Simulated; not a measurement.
TiO2:
Space group Pbca (No. 61); a = 5.1191 Å, b = 9.1696 Å, c = 5.4398 Å, α = 90.00°, β = 90.00°, γ = 90.00°

| atom | site | symmetry | x | y | z |
|---|---|---|---|---|---|
| Ti | 8c | 1 | 0.1380 | 0.3711 | 0.4048 |
| O | 8c | 1 | 0.4647 | 0.2700 | 0.3907 |
| O | 8c | 1 | 0.3158 | 0.4897 | 0.1485 |

Relaxed at zero pressure with DFT-PBEsol with PAW potentials.

Task: The volume is raised by 6 % and shape and atoms relax at that volume. What pressure results, and how do the axes share the change?

Result: -10.3 GPa; a 1.8 %, b 1.8 %, c 2.3 %; the energy rises by 22 meV/atom.

Task: The gap sampled on the k-mesh is 2.35 eV before. And after?

Result: 2.44 eV.

Task: Give the new structure.

Result: 
Space group Pbca (No. 61); a = 5.2113 Å, b = 9.3311 Å, c = 5.5661 Å, α = 90.00°, β = 90.00°, γ = 90.00°

| atom | site | symmetry | x | y | z |
|---|---|---|---|---|---|
| Ti | 8c | 1 | 0.1330 | 0.3707 | 0.4124 |
| O | 8c | 1 | 0.4627 | 0.2708 | 0.3937 |
| O | 8c | 1 | 0.3208 | 0.4886 | 0.1464 |

The phase is kept; no other phase was compared at this pressure.

Symmetry was held in the PBEsol relaxation. The run is not spin-polarised.

Potentials: the earlier of the program's two PAW sets. The files were generated under PBE; for other functionals the program regenerates the frozen cores, and for LDA and PBEsol the local potential too.
